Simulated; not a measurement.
In plane-wave PAW PBEsol, In in the orthorhombic phase (Cmce; In on 8f) relaxes to a = 5.170 Å, b = 8.662 Å, c = 5.051 Å.

Electronic character: metallic (no gap). Gap from PBEsol with spin–orbit coupling: none (metallic).

The bulk modulus is 39.1 GPa. The highest mode at Γ lies at 158 cm⁻¹.

The start of the workflow was typed in or built on a structure type; neither database checked (COD, Materials Project) lists it. It is not the phase usual at ambient conditions (space group No. 139). Symmetry was held in the PBEsol relaxation; whether a distortion lowers the energy is not shown. As this level gives no gap, phonon frequencies hold no LO–TO term and depend on the k-mesh and smearing (Fermi–Dirac, 0.1 eV here). Axis ratios of metals converge slowly with the k-mesh, so a and c are less sure than the volume. Scalar-relativistic: spin–orbit coupling is off unless named, which matters more the heavier the elements.

Potentials: the earlier of the program's two PAW sets. The files were generated under PBE; for other functionals the program regenerates the frozen cores, and for LDA and PBEsol the local potential too.
